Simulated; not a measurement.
The relaxed structure here is a generated cell of PtSe2: the first start was made by placing the elements on the sites of a structure type, and the end was not matched to a known phase here, so it may be hypothetical. Known forms of PtSe2 include space group No. 164.

One stationary structure of PtSe₂. Space group P321 (No. 150), AFLOW prototype A2B_hP9_150_ef_bd (C22, as in Fe2P). Computed with PBEsol (plane waves to 420 eV, PAW, scalar-relativistic).

```cif
data_Pt3Se6
_chemical_formula_sum 'Se6 Pt3'
_space_group_name_H-M_alt 'P 1'
_space_group_IT_number 1
_cell_length_a 6.63376
_cell_length_b 6.63376
_cell_length_c 4.76613
_cell_angle_alpha 90.000
_cell_angle_beta 90.000
_cell_angle_gamma 120.000
loop_
_space_group_symop_operation_xyz
  'x, y, z'
loop_
_atom_site_label
_atom_site_type_symbol
_atom_site_fract_x
_atom_site_fract_y
_atom_site_fract_z
_atom_site_occupancy
Se1 Se 0.30259 0.00000 0.00000 1
Se2 Se 0.00000 0.30259 0.00000 1
Se3 Se 0.69741 0.69741 0.00000 1
Se4 Se 0.63662 0.00000 0.50000 1
Se5 Se 0.00000 0.63662 0.50000 1
Se6 Se 0.36338 0.36338 0.50000 1
Pt1 Pt 0.00000 0.00000 0.50000 1
Pt2 Pt 0.33333 0.66667 0.78627 1
Pt3 Pt 0.66667 0.33333 0.21373 1
```

```yaml
volume_per_atom: 20.18 Å³
density: 9.68 g/cm³
band_gap: zero (metallic)
Density of states at the Fermi level: about 0.98 states/eV/atom (0.05 eV Fermi–Dirac broadening, 8×8×10 k-mesh)
shortest_distances: Pt–Se 2.41 Å; Se–Se 3.25 Å
k-mesh: 8×8×10
```

Band energies at high-symmetry points (eV from the Fermi level; labels of this space group; no spin-orbit coupling), from −5 eV up to 5.0 eV:

```json
[
 {"point": "Γ", "energies": "-4.67 -4.67 -4.35 -4.35 -4.11 -4.00 -4.00 -3.36 -3.35 -3.35 -2.51 -2.18 -2.18 -1.72 -1.72 -1.37 -0.56 -0.56 -0.35 -0.35 -0.18 0.01 0.01 0.62 2.13 2.13 2.40 2.96 4.11"},
 {"point": "M", "energies": "-4.66 -4.62 -4.41 -4.31 -4.02 -3.62 -3.59 -3.50 -3.34 -2.97 -2.77 -2.53 -2.44 -2.16 -1.28 -0.99 -0.73 -0.61 -0.06 0.07 0.11 0.63 1.29 1.33 2.40 4.10 4.91 4.98"},
 {"point": "K", "energies": "-4.70 -4.37 -4.37 -3.67 -3.67 -3.61 -3.26 -3.26 -3.25 -2.78 -2.27 -2.27 -1.89 -1.37 -1.37 -0.88 -0.88 -0.11 0.07 0.17 0.17 1.59 1.59 2.68 4.26 4.62 4.62"},
 {"point": "A", "energies": "-4.47 -3.78 -3.52 -3.45 -3.45 -3.19 -3.19 -2.72 -2.69 -2.69 -1.97 -1.51 -1.51 -1.02 0.22 0.22 0.46 0.46 1.51 1.51 2.93 2.93 4.97"},
 {"point": "L", "energies": "-4.94 -4.57 -4.49 -3.88 -3.80 -3.71 -3.44 -3.35 -3.03 -2.98 -2.92 -2.81 -2.64 -2.18 -1.56 -1.53 -0.95 -0.48 -0.44 -0.12 0.15 0.23 0.25 0.52 1.46 2.08 4.06 4.08"},
 {"point": "H", "energies": "-4.72 -4.72 -4.62 -4.50 -3.73 -3.73 -3.52 -3.52 -3.39 -3.08 -3.02 -3.02 -2.92 -2.63 -2.63 -1.22 -1.22 -0.94 -0.39 -0.39 0.08 0.16 0.16 0.42 0.92 1.08 1.08 4.13 4.13 4.18"}
]
```

No spin polarisation in the result. A magnetic state may lie lower.

The run could not lose the symmetry of its start: the end is stationary, and may be a saddle point rather than a minimum.
